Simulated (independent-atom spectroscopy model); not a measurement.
## X-ray reflectivity of In / NiO / SiC

Model calculation of the specular X-ray reflectivity by Parratt recursion with Névot-Croce roughness and Henke factors; no beam divergence or background; θ is the grazing angle of incidence, not 2θ. Photon energy 6930.3 eV; layers from the top.

| layer | density (g/cm³) | thickness (nm) | roughness of its top (nm) |
| --- | --- | --- | --- |
| In | 6.29 | 12 | 0.52 |
| NiO | 6.49 | 2.83 | 0.73 |
| SiC | 3.21 | substrate | 0.43 |

(θ (°), log₁₀ R): (0.100, -0.03), (0.150, -0.05), (0.200, -0.07), (0.250, -0.09), (0.300, -0.14), (0.350, -0.24), (0.400, -0.45), (0.450, -0.90), (0.500, -1.57), (0.550, -1.63), (0.600, -1.55), (0.650, -1.69), (0.700, -2.05), (0.750, -2.67), (0.800, -2.86), (0.850, -2.48), (0.900, -2.35), (0.950, -2.43), (1.000, -2.69), (1.050, -3.22), (1.100, -3.97), (1.150, -3.43), (1.200, -3.10), (1.250, -3.03), (1.300, -3.15), (1.350, -3.46), (1.400, -4.06), (1.450, -4.54), (1.500, -3.96), (1.550, -3.70), (1.600, -3.67), (1.650, -3.82), (1.700, -4.18), (1.750, -4.81), (1.800, -4.86), (1.850, -4.41), (1.900, -4.23), (1.950, -4.26), (2.000, -4.47), (2.050, -4.92), (2.100, -5.59), (2.150, -5.19), (2.200, -4.82), (2.250, -4.71), (2.300, -4.79), (2.350, -5.06), (2.400, -5.65), (2.450, -6.40), (2.500, -5.59), (2.550, -5.25)

The reflectivity stays below one half from 0.4° on. Away from its ends the grid shows 7 minima deeper than 0.02 in log₁₀ R, and log₁₀ R is -5.3 at 2.55°.
